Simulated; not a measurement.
AlO₂ and its competing phases

The calculation used DFT PBE, scalar-relativistic, plane waves, PAW. Settings: cutoff 420 eV, Γ-centred meshes spaced at most about 0.3 Å⁻¹, and about 0.25 Å⁻¹ or finer for metals (2π included), Gaussian smearing. Spin is collinear in cells that carry moments; the others ran without spin or lost their moments.

Energies over the elements count from the elements' standard structures at the same level (O₂ as a molecule), with no fitted energy shifts.

These are static total energies at zero pressure. No dispersion correction is applied, so the spacing and binding between layers, chains or molecules are poorly described (AlO2 I4/mmm). The magnetic state reached may not be the lowest.

The competitors are the elements and 4 reference phases of this chemical system (from databases or known types: Al11O18, Al2O, Al2O3, AlO2), relaxed at the same level; some compounds that the Crystallography Open Database lists (AlO) aren't among them, so the margin is a lower bound.

The candidate was reached from: TiAu2 type (I4/mmm).

```xyz
3
Lattice="-1.2880 1.2880 5.3777 1.2880 -1.2880 5.3777 1.2880 1.2880 -5.3777" Properties=species:S:1:pos:R:3 pbc="T T T"
Al    0.0000    0.0000    0.0000
O     0.0000    0.0000    6.3735
O     0.0000    0.0000    4.3819
```

Problem. Is it stable, and against what?

Solution. Not stable. Its formation energy is -1.331 eV/atom. The lowest competing mixture at this composition is this:

| phase | space group | source | share of atoms | ΔE_f (eV/atom) |
| --- | --- | --- | --- | --- |
| O₂ gas | - | element | 0.1667 | 0.000 |
| Al2O3 | R-3c (No. 167) | Materials Project | 0.8333 | -2.978 |

The mixture lies at -2.482 eV/atom, and the candidate lies at least 1.15 eV/atom above it. The candidate matches no cell in the subsets of the Crystallography Open Database and the Materials Project at hand. Such a cell could exist only far from equilibrium. The Crystallography Open Database lists this formula in another space group (No. 62). 
